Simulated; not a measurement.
## Sr3Ti2O7 — electric field gradients

The cell is an entry of the Crystallography Open Database (COD) whose atoms were relaxed with PBE, the cell held.

```
CELL_PARAMETERS angstrom
-1.94950 1.94950 10.20000
1.94950 -1.94950 10.20000
1.94950 1.94950 -10.20000
ATOMIC_POSITIONS crystal
Sr 0.50000 0.50000 0.00000
Sr 0.31530 0.31530 0.00000
Sr 0.68470 0.68470 0.00000
Ti 0.09785 0.09785 0.00000
Ti 0.90215 0.90215 0.00000
O 0.00000 0.00000 0.00000
O 0.19418 0.19418 0.00000
O 0.80582 0.80582 0.00000
O 0.59633 0.09633 0.50000
O 0.09633 0.59633 0.50000
O 0.40367 0.90367 0.50000
O 0.90367 0.40367 0.50000
```

Sites (sets of like atoms) are named by element and the number of their first atom in this list.

Computed with an electronic-structure code: DFT, LDA, plane waves and PAW, scalar-relativistic, 420 eV cutoff, Γ-centred 11×11×11 k-points, Fermi–Dirac smearing 0.02 eV.

V_zz is the principal component of the electric field gradient with the largest magnitude, η = (V_xx − V_yy)/V_zz and C_Q = eQV_zz/h.

Sr-87: I = 9/2, Q = 305.0 mb; ⁴⁷Ti: I = 5/2, Q = 302.0 mb; ¹⁷O: I = 5/2, Q = -25.58 mb. Quadrupole moments are those of Pyykkö's year-2017 table.

| site | atoms (order as listed) | first shell | V_xx, V_yy, V_zz (10²¹ V/m²) | η | C_Q (MHz) |
| --- | --- | --- | --- | --- | --- |
| Sr1 | 1 | 12 O at 2.76–2.77 Å | -0.69, -0.69, 1.37 | 0.00 | 10.1 |
| Sr2 | 2, 3 | 9 O at 2.47–2.76 Å | 2.34, 2.34, -4.67 | 0.00 | -34.5 |
| Ti | 4, 5 | 6 O at 1.95–2.00 Å | -0.032, -0.032, 0.065 | 0.00 | 0.474 |
| O6 | 6 | 2 Ti at 2.00 Å, angle 180°; also 4 Sr at 2.76 Å | -0.63, -0.63, 1.26 | 0.00 | -0.777 |
| O7 | 7, 8 | 1 Ti at 1.97 Å; also 5 Sr at 2.47–2.76 Å | 0.43, 0.43, -0.87 | 0.00 | 0.537 |
| O9 | 9, 10, 11, 12 | 2 Ti at 1.95 Å, angle 178°; also 4 Sr at 2.66–2.77 Å | -0.14, -0.76, 0.89 | 0.69 | -0.553 |

An axis of threefold or higher order runs through Sr1, Sr2, Ti, O6 and O7, so V_zz lies along it and η is zero. At O9 V_zz points along the line of its two bonds (within 1°).

At this cell the LDA pressure is -7 GPa, so with LDA the cell would shrink if it were relaxed. The largest force is 0.3 eV/Å, so the atoms aren't at the calculated equilibrium and relaxing them would move these values. Without spin–orbit coupling (the program notes it for Sr) the gradients can shift by some per cent, and by up to a factor of two, as the program warns.

The run behind this (12 atoms in its input) took 31 s of wall time on 4 threads of Arm Neoverse V1, with a peak memory of 1.1 GiB. Launch command: `dft run input.yaml --threads 4 --pin off --max-ram 8192MiB --backend cpu --events-out ev --progress --plain --runs-dir out`. The host was shared, and the program was a development build.
